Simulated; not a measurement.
MnS:
```
CELL_PARAMETERS angstrom
      1.78576     1.03101     5.76421
     -1.78576     1.03101     5.76421
      0.00000    -2.06202     5.76421
ATOMIC_POSITIONS crystal
  Mn 0.00000 0.00000 0.00000
  S  0.75000 0.75000 0.75000
  Mn 0.50000 0.50000 0.50000
  S  0.25000 0.25000 0.25000
```
Starting moments (μB, in the order of the atoms Mn S Mn S): 4.2 0.0 -4.2 0.0.

Relaxed with PBEsol. Special points in fractions of this cell's reciprocal vectors: Γ (0.000, 0.000, 0.000); T (0.500, 0.500, 0.500); H2 (0.812, 0.188, 0.500); H0 (0.500, -0.188, 0.188); L (0.500, 0.000, 0.000); S0 (0.344, -0.344, 0.000); S2 (0.656, 0.000, 0.344); F (0.500, 0.000, 0.500).

List the band energies nearest the valence-band maximum at these points for plane-wave PAW PBEsol.

In eV from the valence-band maximum; about four levels below and three above (degenerate sets whole), none deeper than 8.9 eV; points with the same levels are listed once.

```
k                             below           above
----  -----------------------------  --------------
Γ ↑   -1.67 -1.67 -1.55 -1.51 -1.51  0.89 0.89 1.07
T ↑     -2.83 -2.83 -2.25 0.00 0.00  0.77 0.77 0.84
H2 ↑        -2.28 -2.22 -1.06 -0.72  1.14 1.14 1.54
L ↑         -2.42 -2.15 -0.68 -0.68  0.34 1.47 1.66
S0 ↑        -2.29 -2.18 -1.11 -0.73  1.09 1.25 1.49
F ↑         -2.42 -2.23 -1.14 -0.51  0.48 1.56 1.68
```

Space group R-3m (nearly rock salt). The cell lies within 0.08 Å of space group Fm-3m (rock salt), so the lower symmetry may be a remainder of the relaxation or due to the spin order. The PBEsol relaxation kept the symmetry of its start, as lowered by the spin order; of distortions, only those at the zone centre were tested. Magnetic state: antiferromagnetic, chosen from 3 collinear starts compared on coarse meshes (ties went to the first, and starts can fall back to one state), not a proven ground state. No Hubbard U is applied. Point labels and valley counts follow the cell and symmetry of the run, lower than the named group.

Potentials: the later of the program's two PAW sets.
